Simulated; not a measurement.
The relaxed structure here is a generated cell of Nb: the first start was made by placing the elements on the sites of a structure type, and the end was not matched to a known phase here, so it may be hypothetical. Known forms of Nb include space group No. 229.

One stationary structure of Nb. Method: r2SCAN (plane waves to 500 eV, PAW, scalar-relativistic).

```cif
data_Nb12
_chemical_formula_sum 'Nb12'
_space_group_name_H-M_alt 'P 1'
_space_group_IT_number 1
_cell_length_a 10.14539
_cell_length_b 10.14539
_cell_length_c 10.14539
_cell_angle_alpha 31.842
_cell_angle_beta 31.842
_cell_angle_gamma 31.842
loop_
_space_group_symop_operation_xyz
  'x, y, z'
loop_
_atom_site_label
_atom_site_type_symbol
_atom_site_fract_x
_atom_site_fract_y
_atom_site_fract_z
_atom_site_occupancy
Nb1 Nb 0.04780 0.54464 0.04780 1
Nb2 Nb 0.04780 0.04780 0.54464 1
Nb3 Nb 0.54464 0.04780 0.04780 1
Nb4 Nb 0.95220 0.45536 0.95220 1
Nb5 Nb 0.95220 0.95220 0.45536 1
Nb6 Nb 0.45536 0.95220 0.95220 1
Nb7 Nb 0.20884 0.70429 0.20884 1
Nb8 Nb 0.20884 0.20884 0.70429 1
Nb9 Nb 0.70429 0.20884 0.20884 1
Nb10 Nb 0.79116 0.29571 0.79116 1
Nb11 Nb 0.79116 0.79116 0.29571 1
Nb12 Nb 0.29571 0.79116 0.79116 1
```

Find the space group and the Wyckoff positions (tolerance 0.01 Å).

Space group R-3m, hexagonal axes (No. 166); a = 5.5660 Å, b = 5.5660 Å, c = 28.8690 Å, α = 90.00°, β = 90.00°, γ = 120.00°

```
atom  site  symmetry       x       y       z
----  ----  --------  ------  ------  ------
Nb     18h        .m  0.3354  0.1677  0.1199
Nb     18h        .m  0.1682  0.3364  0.0407
```

Give the shortest distances between elements (the closest pairs, up to four, under 3.6 Å).

Nb–Nb 2.70 Å.

```json
{
 "volume_per_atom": "21.52 Å³",
 "band_gap": "no gap (metallic)",
 "Density of states at the Fermi level": "about 1.0 states/eV/atom (0.05 eV Fermi–Dirac broadening, 8×8×8 k-mesh)"
}
```

The run was made without spin polarisation, so magnetic order was not tested.

The run could not lose the symmetry of its start, so the end can be a saddle point.
